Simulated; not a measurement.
# Relaxation of GdThN₂, step by step

The computed numbers are results of LDA, scalar-relativistic (collinear spin) in a plane-wave PAW code at 420 eV, 6×6×6 k-mesh, Gaussian smearing of 0.05 eV. The datasets are the program's generated set soft_2.

The chain of runs began from a structure of the Materials Project database, expanded in volume; all values here are this work's own. Such entries can be computed or ordered models and not known phases.

```yaml
crystal:
  lattice:
    - [1.8489244842, 1.0674770486, 5.9912555886]
    - [-1.8489244842, 1.0674770486, 5.9912555886]
    - [0.0, -2.1349540973, 5.9912555886]
  atoms:
    - { symbol: Gd, position: [0.5, 0.5, 0.5], spin: 7.53 }
    - { symbol: "N", position: [0.74940726, 0.74940726, 0.74940726] }
    - { symbol: "N", position: [0.25059274, 0.25059274, 0.25059274] }
    - { symbol: Th, position: [0.0, 0.0, 0.0] }
basis:
  ecutwfc: 420
  ecutrho_ratio: 4
kpoints:
  mp_grid: { grid: [6, 6, 6] }
hamiltonian:
  xc: lda
scf:
  occupations: { method: gaussian, width: 0.05 }
  lower_state_search: "off"
output:
  forces: true
  stress: true
  eigenvalues: true
  populations: true
magnetization:
  spin_polarized: true
relax:
  f_tol: 0.04
  max_steps: 40
  cell: { stress_tol: 0.4, fix: [volume] }
checkpoint:
  read: start.run
```

Launched as:
```sh
dft run input.yaml --threads 4 --pin off --max-ram 4096MiB --backend cpu --events-out ev --progress --plain --runs-dir out
```

Positions (Å) and forces (eV/Å) at the first step:

```xyz
4
Lattice="1.849 1.067 5.991 -1.849 1.067 5.991 0.000 -2.135 5.991" Properties=species:S:1:pos:R:3:forces:R:3 pbc="T T T"
Gd    0.000    0.000    8.987    0.000    0.000    0.000
N     0.000    0.000   13.470    0.000    0.000   -0.273
N     0.000    0.000    4.504    0.000    0.000    0.273
Th    0.000    0.000    0.000    0.000    0.000    0.000
```

**Question.** Where does the relaxation end?

**Answer.** After 3 further evaluations the energy is 2.5 meV/atom lower and the largest force component 0.004 eV/Å; space group R-3m. The volume was held, and the pressure there is -17.1 GPa, so this isn't the equilibrium cell, whose volume is 15.6 against 17.7 Å³/atom here.
```xyz
4
Lattice="1.852 1.069 5.969 -1.852 1.069 5.969 0.000 -2.139 5.969" Properties=species:S:1:pos:R:3 pbc="T T T"
Gd    0.000    0.000    8.954
N     0.000    0.000   13.381
N     0.000    0.000    4.526
Th    0.000    0.000    0.000
```

The course:

```csv
step,E − E(end) (meV/atom),largest force component (eV/Å),P (GPa),a (Å),b (Å),c (Å),accepted
1,2.53,0.273,-17.67,6.360,6.360,6.360,yes
2,4.85,0.371,-15.99,6.358,6.358,6.358,no
3,0.02,0.004,-17.06,6.341,6.341,6.341,yes
4,0.00,0.004,-17.06,6.341,6.341,6.341,yes
```

Late in the path the plane-wave basis is renewed for the changed cell, which shifts energy and pressure at the same geometry (Pulay error), so rows before the renewal hold an offset.

The run read the state of its open shells from an earlier run, which isn't shown.

Step 2 in full:

```xyz
4
Lattice="1.849 1.068 5.988 -1.849 1.068 5.988 0.000 -2.135 5.988" Properties=species:S:1:pos:R:3:forces:R:3 pbc="T T T"
Gd    0.000    0.000    8.982    0.000    0.000    0.000
N     0.000    0.000   13.373    0.000    0.000    0.371
N     0.000    0.000    4.592    0.000    0.000   -0.371
Th    0.000    0.000    0.000    0.000    0.000    0.000
```

It ran for 19 s on 4 threads of Arm Neoverse N1, on a shared host, peak memory 0.52 GiB.

Without a U the 4f levels of Gd lie too near the Fermi level, so their share of the states there, and what hangs on it, is overstated. Scalar-relativistic only: spin–orbit splittings of the heavy atoms' levels are missing. Site moments are of spin, integrated over atomic spheres. Only parallel moments were tried, so the real magnetic order may be another. The k-mesh is coarse, so small energy differences aren't converged.
